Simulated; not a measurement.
Unnamed-code input:

Unnamed-code input:
```yaml
crystal:
  lattice:
    - [2.17279544, -5.4192904235, 0.0]
    - [2.17279544, 5.4192904235, 0.0]
    - [0.0, 0.0, 4.061128519]
  atoms:
    - { symbol: Y, position: [0.8614713013, 0.1385286987, 0.75] }
    - { symbol: Y, position: [0.1385286987, 0.8614713013, 0.25] }
    - { symbol: Ga, position: [0.5750760415, 0.4249239585, 0.75] }
    - { symbol: Ga, position: [0.4249239585, 0.5750760415, 0.25] }
kpoints:
  mp_grid: { grid: [10, 10, 10] }
hamiltonian:
  xc: r2scan
  pseudopotentials: { paw: { folder: ./paw }, kind: paw }
scf:
  occupations: { method: gaussian, width: 0.1 }
relax:
  f_tol: 0.01
  max_steps: 60
  cell: { stress_tol: 0.008 }
output: { eigenvalues: true }
```

Output (shortened):

```
Relaxation: its limit of steps is 60 (relax.max_steps)
Pseudopotentials: kind: paw
Pseudopotential: Y, paw, valence charge 11
Pseudopotential: Ga, paw, valence charge 13
Functional definition: r2SCAN
Crystal: 4 atoms, lattice volume = 95.640 Å³
Basis set: ecut = 500 eV, 2431 PW (Γ), exchange–correlation on 180×180×120 points (64 copies of the dense FFT grid, shifted against one another)
Bands: 29, of which v1, the nominal top of the filled ones, is band 24 counted from 1 (23 counted from 0)
Symmetry: 8 space group operations
Space group: Cmcm (ITA 63), of the structure as read, at distance tolerance 4.6e-5 Å
k-points: 186 of 1000
PAW frozen core: Y, regenerated for the run's functional
PAW frozen core: Ga, regenerated for the run's functional
Initial density: superposition of atomic densities (chi_scale 0.1, normalization cell, long waves kept (reshape's long-wave potential 0.00 eV rms))
Initial wavefunctions: pseudopotential atomic-orbital guess
Eigensolver: davidson
Functional: x = r2scan, c = r2scan; τ floored in thin density (d = 2e-4 eV/Å³)
all-band conjugate gradients solve this SCF's bands
SCF 1 converged in 9 iterations: F = -15303.121824 eV  dr2 = 1.93e-8
relax step   1: F+E_penalty+E_count = -15303.12182385 eV  Δ(F+E_penalty+E_count) = +0.000e0 eV  max|allowed force component| = 1.232e-2 eV/Å  Δτ_max = 0.0000 Å  P = +0.014 GPa  Ω = 95.640 Å³  (9 SCF iters, dr2 threshold 1.00e-7 eV, accepted)
density extrapolation: transplant  |δρ|_rms = 3.033e-2 e/Å³  SAD shift = 1.523e-2 e/Å³
Crystal: 4 atoms, lattice volume = 95.700 Å³
Initial density: handed on by an earlier stage of this run
Initial wavefunctions: those handed on with the density
SCF 2 converged in 6 iterations: F = -15303.121911 eV  dr2 = 9.62e-9
relax step   2: F+E_penalty+E_count = -15303.12191126 eV  Δ(F+E_penalty+E_count) = -8.741e-5 eV  max|allowed force component| = 1.246e-3 eV/Å  Δτ_max = 0.0027 Å  P = -0.029 GPa  Ω = 95.700 Å³  energy of the carried Pulay correction = -1.930e-5 eV  (6 SCF …
density extrapolation: transplant  |δρ|_rms = 3.032e-2 e/Å³  SAD shift = 2.379e-3 e/Å³
Crystal: 4 atoms, lattice volume = 95.658 Å³
Basis set: ecut = 500 eV, 2423 PW (Γ), exchange–correlation on 180×180×120 points (64 copies of the dense FFT grid, shifted against one another)
SCF 3 converged in 5 iterations: F = -15303.121932 eV  dr2 = 4.66e-9
relax step   3: F+E_penalty+E_count = -15303.12193187 eV  Δ(F+E_penalty+E_count) = -2.061e-5 eV  max|allowed force component| = 7.732e-4 eV/Å  Δτ_max = 0.0004 Å  P = +0.005 GPa  Ω = 95.658 Å³  energy of the carried Pulay correction = -5.927e-6 eV  (5 SCF …
density extrapolation: transplant  |δρ|_rms = 3.033e-2 e/Å³  SAD shift = 4.278e-4 e/Å³
Crystal: 4 atoms, lattice volume = 95.665 Å³
SCF 4 converged in 5 iterations: F = -15303.121930 eV  dr2 = 9.16e-11
relax step   4: F+E_penalty+E_count = -15303.12192999 eV  Δ(F+E_penalty+E_count) = +1.884e-6 eV  max|allowed force component| = 2.126e-4 eV/Å  Δτ_max = 0.0001 Å  P = -0.001 GPa  Ω = 95.665 Å³  energy of the carried Pulay correction = -8.072e-6 eV  (5 SCF …
Crystal: 4 atoms, lattice volume = 95.665 Å³
Initial wavefunctions: pseudopotential atomic-orbital guess (no wavefunctions were taken with the density)
SCF 5 converged in 6 iterations: F = -15303.121939 eV  dr2 = 2.33e-13
relax step   5: F+E_penalty+E_count = -15303.12193852 eV  Δ(F+E_penalty+E_count) = -8.530e-6 eV  max|allowed force component| = 2.134e-4 eV/Å  Δτ_max = 0.0000 Å  P = -0.001 GPa  Ω = 95.665 Å³  stress off target by 1.21e-3 GPa  SCF on the basis re-selected at …
SCF converged after 6 iterations
Stability not checked: this state was not tested for a lower state beside it, because too few of the mixer's solves of this state at the end of the SCF gave a …
Free energy (F): -15303.121939 eV
Harris-Foulkes:  -15303.121939 eV  (|F-HF|=7.28e-12)
Internal energy: -15303.106540 eV  (E = F + TS)
E sigma→0 (E₀):  -15303.114239 eV
Entropy (-TS):   -0.015398 eV (-3.850 meV/atom)
Fermi energy:    10.098204 eV
--- Per-component energies (eV) ---
  E_band       = -297.999127
  E_kinetic    = 854.460592
  E_local      = -4145.857920  (includes V_loc(G=0)·N_el)
  E_nonlocal   = -134.300150
  E_hartree    = 2286.728499
  E_xc         = -464.232803
  E_vxc        = -577.834743  (∫ρ·V_xc dr)
  E_paw        = -9669.413977  (= ΣΔE_a)
  E_vpaw       = -899.442193  (= ΣTr[D̂ρ^β])
  E_aug_tail   = 0.000076  (compensation charges beyond the density's cutoff)
  E_vtau       = 31.518225  (kinetic-family band-sum trace: ∫τ·v_τ [+ j·A + Jᵃ·Aᵃ] dr)
  E_ewald      = -4028.876822
  E_core_change = -1.614036  (= ΣΔE_core)
  E_smearing   = -0.015398  (= −TS)
  E_closure    = 0.000000  (closes the sum)
  Σ components = -15303.121939   (vs F -15303.121939, Δ=0.00e0)
--- Forces (eV/Å), atoms counted from 1 ---
  atom   1  Y      0.00000000    -0.00000890     0.00000000
  atom   2  Y      0.00000000     0.00000890     0.00000000
  atom   3  Ga     0.00000000     0.00021339     0.00000000
  atom   4  Ga     0.00000000    -0.00021339     0.00000000
  max |Σ_I F_I| component: 3.47e-18 eV/Å
--- Stress (GPa, compression-positive) ---
       -0.000251       0.000000       0.000000
        0.000000      -0.000281       0.000000
        0.000000       0.000000      -0.001207
  P = ⅓ Tr σ = -0.0006 GPa (-0.006 kbar)
  The stress holds the Pulay correction. Without it, at fixed plane waves, as pw.x and ABINIT print it: P = -0.0518 GPa
  The stress includes an estimate of the error left by incomplete SCF convergence (largest component  0.0000 GPa …
--- Band table (eV; the first three rows and the last of 186) ---
  k-point 0: bands = ["-34.0388", "-33.9994", "-13.5265", "-13.3793", "-13.3490", "-13.3322", "-13.2353", "-13.2152", "-4.5801", "-4.5001", "-4.4422", "-4.4382", "-4.3630", "-4.2732", "-4.2665", "-4.2462", "-4.2301", "-4.1569", "1.1773", "5.4447", "8.4608", …
  k-point 1: bands = ["-34.0374", "-33.9999", "-13.5186", "-13.3774", "-13.3559", "-13.3326", "-13.2415", "-13.2287", "-4.5808", "-4.4862", "-4.4423", "-4.4358", "-4.3683", "-4.2683", "-4.2663", "-4.2456", "-4.2384", "-4.1587", "1.2826", "5.4878", "8.5380", …
  k-point 2: bands = ["-34.0334", "-34.0015", "-13.4962", "-13.3728", "-13.3721", "-13.3339", "-13.2648", "-13.2598", "-4.5768", "-4.4524", "-4.4445", "-4.4295", "-4.3800", "-4.2653", "-4.2593", "-4.2584", "-4.2436", "-4.1657", "1.5945", "5.5291", "8.1703", …
  k-point 185: bands = ["-34.0143", "-34.0143", "-13.5193", "-13.5193", "-13.3477", "-13.3477", "-13.2412", "-13.2412", "-4.5044", "-4.5044", "-4.4117", "-4.4117", "-4.3343", "-4.3343", "-4.2514", "-4.2514", "-4.2175", "-4.2175", "3.9758", "3.9758", "7.1856", …
  band table: 29 of 29 bands, residual norms ≤ 1.0e-3 eV
--- Relaxed structure (4 steps of the walk, 4 accepted, 1 SCFs on fresh bases) ---
  F+E_penalty+E_count = -15303.12193852 eV   max|allowed force component| = 2.134e-4 eV/Å   (the final SCF, on the basis selected at the relaxed cell)
to start a new deck from the relaxed geometry:
  cell:  # Å, volume = 95.6649 Å³
    - [2.1694117129599477, -5.422217266500699, 0.0]
    - [2.1694117129599477, 5.422217266500699, 0.0]
    - [0.0, 0.0, 4.066340051078189]
  atoms:
    - { symbol: Y, position: [0.8614643237397926, 0.13853567626020724, 0.75] }
    - { symbol: Y, position: [0.13853567626020724, 0.8614643237397926, 0.25] }
    - { symbol: Ga, position: [0.5748566067083918, 0.4251433932916081, 0.75] }
    - { symbol: Ga, position: [0.4251433932916081, 0.5748566067083918, 0.25] }
```

Cost: roughly 7 core-minutes on shared cores.

The first step of the workflow began from a Materials Project structure, measured or hypothetical; the Crystallography Open Database files this formula in space group No. 63, but the cells were not matched. Whether it is the stable phase at ambient conditions was not checked. The cell was relaxed with r²SCAN under the symmetry of its start; its stability against distortions is not shown here. The run is not spin-polarised. Scalar-relativistic: spin–orbit coupling is off unless named, which matters more the heavier the elements.

Potentials: the earlier of the program's two PAW sets. The files were generated under PBE; for other functionals the program regenerates the frozen cores, and for LDA and PBEsol the local potential too.

The unnamed code is a plane-wave DFT program.
